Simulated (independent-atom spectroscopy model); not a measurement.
Data sheet for BaTiB₂O₆ from an independent-atom model

Density 4.219 g/cm³ (from a cell in the Crystallography Open Database); formula mass 303 g/mol; mass fractions Ba 45.4 %, Ti 15.8 %, B 7.1 %, O 31.7 %.

**Photon attenuation.** Calculated by the mixture rule from the Elam, Ravel and Sieber tables (narrow beam).

```tsv
hν (keV)	μ/ρ (cm²/g)	half-value layer (mm)	photo (%)	coherent (%)	incoherent (%)
9.96	104.9	0.0157	98.4	1.5	0.1
15	35.07	0.0468	96.8	2.9	0.3
20	16.13	0.102	94.8	4.5	0.7
30	5.412	0.304	90.1	7.6	2.3
80	1.925	0.853	88.8	4.5	6.7
100	1.098	1.50	83.3	5.3	11.4
150	0.4330	3.79	66.8	6.5	26.6
200	0.2516	6.53	50.8	6.6	42.5
522	0.08871	18.5	10.9	3.0	86.0
587	0.08209	20.0	8.9	2.6	88.5
```

**X-ray fluorescence.** Calculated with the Sherman equation for a thick sample under monochromatic light: primary fluorescence only, ideal detector. Only a fixed set of main lines is modelled (Kα, Kβ; from Sc Lℓ, Lη, Lα, Lβ1-4,6,15, Lγ1-3; from Gd Mα and Mβ, which are rough), and Siegbahn partners within 80 eV are merged at their weighted mean. Lines under 1 keV or 0.3 % are left out.

Conditions: 59.54 keV photons, incidence 45°, take-off 45° from the surface.

| energy (keV) | assignment | relative intensity | depth (μm) |
| --- | --- | --- | --- |
| 4.465 | Ba Lα1,2 | 0.52 | 8.8 |
| 4.827 | Ba Lβ1 | 0.33 | 11 |
| 31.817 | Ba Kα2 | 53.3 | 190 |
| 32.194 | Ba Kα1 | 100.0 | 190 |
| 36.353 | Ba Kβ1,3 | 34.3 | 230 |
| 37.257 | Ba Kβ2 | 7.5 | 230 |

The depth is the 1/e sampling depth of each line in this geometry.

**Electron mean free paths.** Computed with TPP-2M (inelastic) and free-atom Dirac partial waves (elastic, transport); the effective attenuation length for overlayers is L = λ(1 − 0.738 ω) with albedo ω = λ/(λ + λ_tr). The TPP-2M gap parameter is set to 0, which shortens the paths if the solid is an insulator. Both formulas are extrapolated above 2 keV.

TPP-2M valence count per formula unit: 48; free-electron plasmon energy 23.5 eV.

| energy (eV) | inelastic λ (nm) | elastic (nm) | transport (nm) | albedo | attenuation length (nm) |
| --- | --- | --- | --- | --- | --- |
| 100 | 0.524 | 0.291 | 0.705 | 0.426 | 0.359 |
| 300 | 0.877 | 0.545 | 2.12 | 0.293 | 0.687 |
| 559 | 1.33 | 0.789 | 4.37 | 0.233 | 1.10 |
| 593 | 1.39 | 0.819 | 4.70 | 0.228 | 1.15 |
| 1400 | 2.65 | 1.43 | 14.5 | 0.155 | 2.35 |
| 2000 | 3.51 | 1.83 | 23.9 | 0.128 | 3.18 |
| 3000 | 4.88 | 2.45 | 43.1 | 0.102 | 4.51 |
| 10000 | 13.4 | 5.98 | 274 | 0.046 | 12.9 |
